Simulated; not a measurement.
Nb (nearly bcc (W type), R-3m) at seven volumes, DFT-PBEsol with PAW potentials, shape and atoms relaxed at each. One row is withheld.

```csv
V (Å³/atom),P (GPa)
15.941,19.98
16.467,12.42
16.992,5.84
17.518,0.00
18.043,-5.01
18.569,?
19.094,-13.28
```

Problem. Fit the shown pressures and predict the withheld one.

Solution. P = (3/2)B₀(x^(7/2) − x^(5/2))[1 + (3/4)(B′ − 4)(x − 1)] with x = (V₀/V)^(2/3). Least squares on the six rows gives V₀ = 17.521 Å³/atom, B₀ = 180 GPa, B′ = 3.48. At V = 18.569, x = 0.9620 and P = -9.45 GPa. The run itself gave -9.42 GPa.

The cell at 17.518 Å³ lies within 0.15 Å of space group Im-3m (bcc (W type)), so the lower symmetry may be a remainder of the relaxation. The small trigonal distortion differs from volume to volume, and the cell at 18.569 Å³ relaxed to bcc (Im-3m) itself. Symmetry was held in the PBEsol relaxation. No spin polarisation was allowed.

Potentials: the earlier of the program's two PAW sets. The files were generated under PBE; for other functionals the program regenerates the frozen cores, and for LDA and PBEsol the local potential too.
